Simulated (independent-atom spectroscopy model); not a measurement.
X-ray reflectivity of In₂O₃ / Si

Simulated: specular X-ray reflectivity by Parratt recursion with Névot-Croce roughness and Henke factors; no beam divergence or background; θ is the grazing angle of incidence, not 2θ. Photon energy 8047.8 eV; layers from the top.

```
layer  density (g/cm³)  thickness (nm)  roughness of its top (nm)
In₂O₃             6.38            4.38                       0.41
   Si             2.33       substrate                       0.16
```

```
θ (°)  log₁₀ R
  0.1    -0.02
 0.15    -0.04
  0.2    -0.07
 0.25    -0.38
  0.3    -0.61
 0.35    -0.80
  0.4    -0.97
 0.45    -1.13
  0.5    -1.30
 0.55    -1.46
  0.6    -1.63
 0.65    -1.81
  0.7    -2.00
 0.75    -2.21
  0.8    -2.43
 0.85    -2.68
  0.9    -2.97
 0.95    -3.31
    1    -3.73
 1.05    -4.16
  1.1    -4.25
 1.15    -4.00
  1.2    -3.79
 1.25    -3.65
  1.3    -3.57
 1.35    -3.53
  1.4    -3.51
 1.45    -3.53
  1.5    -3.57
 1.55    -3.63
  1.6    -3.70
 1.65    -3.80
  1.7    -3.93
 1.75    -4.08
  1.8    -4.26
 1.85    -4.48
  1.9    -4.77
 1.95    -5.16
    2    -5.80
 2.05    -7.49
  2.1    -5.94
 2.15    -5.41
  2.2    -5.14
 2.25    -4.97
  2.3    -4.87
 2.35    -4.81
  2.4    -4.78
 2.45    -4.78
  2.5    -4.80
 2.55    -4.84
  2.6    -4.90
 2.65    -4.99
  2.7    -5.09
 2.75    -5.22
  2.8    -5.37
 2.85    -5.54
  2.9    -5.74
 2.95    -5.95
    3    -6.13
 3.05    -6.20
```

The reflectivity stays below one half from 0.25° on. Away from its ends the grid shows 2 minima deeper than 0.02 in log₁₀ R, and log₁₀ R is -6.2 at 3.05°.
